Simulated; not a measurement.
A short materials screen. A cold calorimeter or bolometer resolves small energies when its absorber holds little heat, and in an insulator that falls as (T/Θ)³.

The yardstick is diamond. A cube of 1 mm edge at 2 K; all rows have a gap at this level.

Methods, by column: Debye temperature: r²SCAN, elastic tensor, Hill average; volume per atom, density: r²SCAN, relaxed cell.

Model phases, started by placing the elements on a structure type or from a typed cell, with no claim that they are known: MgS (wurtzite). Runs started from generated or typed cells of the structure named: ZnS; ZnSe; diamond; ZnO; ZnTe. No claim is made that these are known or stable phases: Mg2ZnO3 (P-3m1, hP6); MgZn2O3 (P-3m1, hP6). Of the phases: diamond is metastable against graphite at zero pressure. Over 15 meV/atom above the lowest phase of their formula at hand: MgS (wurtzite) (22 meV/atom, r²SCAN). Spin–orbit coupling is left out unless named.

Definitions used: C per volume = 1944 J/(K·mol)(T/Θ)³/(0.6022 V) = 3228 (T/Θ)³/V; thermodynamic noise = √(k_B T² C_total); relative noise = noise/noise_ref.

```
crystal                   Debye temperature (K)  V (Å³/atom)  density (g/cm³)  C (J/K per cm³)  noise (eV)  noise (relative)
------------------------  ---------------------  -----------  ---------------  ---------------  ----------  ----------------
ZnS (zinc blende)                           363        19.56             4.14         2.760e-5        7706               8.4
ZnSe (zinc blende)                          280        22.73             5.27         5.175e-5       10550              11.5
Mg2ZnO3 (P-3m1, hP6)                        732         9.44             4.75         6.975e-6        3874               4.2
diamond, reference                         2270         5.64             3.54         3.914e-7       917.7              1.00
KZnF3 (cubic perovskite)                    441        13.25             4.05         2.272e-5       10140              11.0
MgZn2O3 (P-3m1, hP6)                        599         9.58             5.87         1.254e-5        5195               5.7
ZnO (wurtzite)                              399        11.81             5.72         3.442e-5        8606               9.4
ZnTe (zinc blende)                          230        28.56             5.61         7.432e-5       12650              13.8
MgS (wurtzite)                              376        22.68             2.06         2.142e-5        6789               7.4
ZnF2 (rutile)                               409        11.53             4.96         3.274e-5        8393               9.1
```

Problem. In one row the value of «noise (eV)» was worked out wrongly and carried along the row. Which row, and what follows once it is corrected?

Solution. The row of KZnF3 shows 10140. From its own inputs, noise: 2 × √(1.3806×10⁻²³ × 2.272e-5 × 0.00100)/1.602×10⁻¹⁹ = 6992 eV. Carried on: relative noise: 6992/917.7 = 7.6. The other rows agree with the rules.

With the correction: In order of relative noise, lowest first: diamond (1.00 ± 0.060), Mg2ZnO3 (P-3m1, hP6) (4.2 ± 0.25), MgZn2O3 (P-3m1, hP6) (5.7 ± 0.34), MgS (wurtzite) (7.4 ± 0.45) ≈ KZnF3 (7.6 ± 0.46), ZnS (8.4 ± 0.51) ≈ ZnF2 (9.1 ± 0.55) ≈ ZnO (9.4 ± 0.56), ZnSe (11.5 ± 0.69), ZnTe (13.8 ± 0.83). The ± follows from allowances picked for this note (Debye temperature 4 %, volume per atom 1 %), carried to first order and added in quadrature, each row's own inputs moving alone; ≈ joins neighbours closer than their two ± added in quadrature. At the edge of that rule, so that a last digit could turn the call: ZnS and ZnF2. On this figure 0 of 9 candidates do clearly better than the reference.

Θ comes from averaged elastic constants. Free carriers, two-level defects, nuclear spins and metal films add heat capacity that the Debye law lacks. Where several phases of a formula are at hand, those over 0.1 eV/atom above the lowest were not drawn (by r²SCAN where it compared them, else by the largest value; a layered or molecular lowest phase counts only with a dispersion term); other phases could lie lower still. Values belong to the structures named, which need not be the stable ones; other polymorphs differ. The rows are a sample and no shortlist: familiar crystals first, some related and some not, whatever their agreement with measurement; tables with many equal figures were not kept. Limits of the draw: gap over 1 eV but for Si, Ge and GaAs, no magnets; for moduli and speeds, an anisotropy index under 2.5, no layered crystals; no unfamiliar magnets, and cubic perovskites only if shown or known to be stable. As a rule kept out of such tables: 4f compounds, open-shell compounds run without a Hubbard term, cells found unstable in the tests at hand, cells close to a higher symmetry, and runs set to a pressure or over 12 % in volume from the crystal's fullest run.
